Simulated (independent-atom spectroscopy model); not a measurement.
# Electron backscattering and penetration of K₂NaYF₆

Material: K₂NaYF₆, density 2.849 g/cm³ (from a DFT-relaxed cell). Monte Carlo simulation with 6000 electron tracks, free-atom Dirac elastic cross sections and the Joy-Luo stopping power; no straggling, secondaries or channelling.

Beam tilt 30° from the normal.

```csv
beam (keV),backscatter coefficient,mean exit energy / beam energy,depth holding 99 % of tracks (nm),median deposition depth (nm),radius holding 90 % of exits (nm)
3,0.26,0.66,140,43,81
5,0.24,0.66,310,98,190
20,0.26,0.66,3100,990,2000
```

Run: 0.68 s of CPU time on 1 thread of Intel(R) Xeon(R) Processor @ 2.60GHz (shared host), peak memory 0.87 GiB.
